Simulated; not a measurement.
ZnO:
Space group Fm-3m (No. 225); a = 4.2674 Å, b = 4.2674 Å, c = 4.2674 Å, α = 90.00°, β = 90.00°, γ = 90.00°

```tsv
atom	site	symmetry	x	y	z
Zn	4b	m-3m	0.5000	0.5000	0.5000
O	4a	m-3m	0.0000	0.0000	0.0000
```
(The calculation used a cell of 2 atoms; values per cell refer to that cell.)

Relaxed with r²SCAN.

Q: Decompose the optical modes at the zone centre into irreducible representations, and say which are infrared and Raman allowed.

A: Point group m-3m: Γ_opt = T1u. Infrared: T1u. Raman: none.

Q: Assign frequencies (DFPT, r²SCAN (plane waves, PAW); without the LO–TO term).

A: T1u 240 cm⁻¹.

This is a known high-pressure phase of the composition, computed here at zero pressure and temperature. Symmetry was held in the r²SCAN relaxation; phonons on a q-mesh show no instability.

Potentials: the later of the program's two PAW sets.
